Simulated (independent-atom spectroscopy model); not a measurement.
Angle-resolved photoemission from 6.6 nm TiSi₂ on SiO₂

Calculated: angle-resolved photoelectron peak ratio of a uniform film on a substrate, with effective attenuation lengths from TPP-2M inelastic mean free paths (nominal band gaps) corrected for elastic scattering by the single-scattering albedo, Dirac-Hartree-Slater cross sections, magic-angle geometry in the dipole approximation. Angles are from the surface normal. Film TiSi₂ (3.57 g/cm³) on SiO₂ (2.2 g/cm³), photon energy 1486.7 eV, peaks Ti 2p3/2 (film) and O 1s (substrate).

Attenuation lengths: 1.93 nm for the film peak in the film, 1.80 nm for the substrate peak in the film and 2.59 nm in the substrate.

The ratio is R = R∞·[1 − exp(−d/(L_f cos θ))]/exp(−d/(L_s cos θ)), with L_f and L_s the first two lengths and R∞ = 0.6096 the ratio of the bulk signals, which holds the third.

```
emission angle (°)  film/substrate ratio
                 0                  22.9
                10                  24.2
                20                  29.1
                30                  40.8
                40                  71.5
                45                   107
                50                   180
```
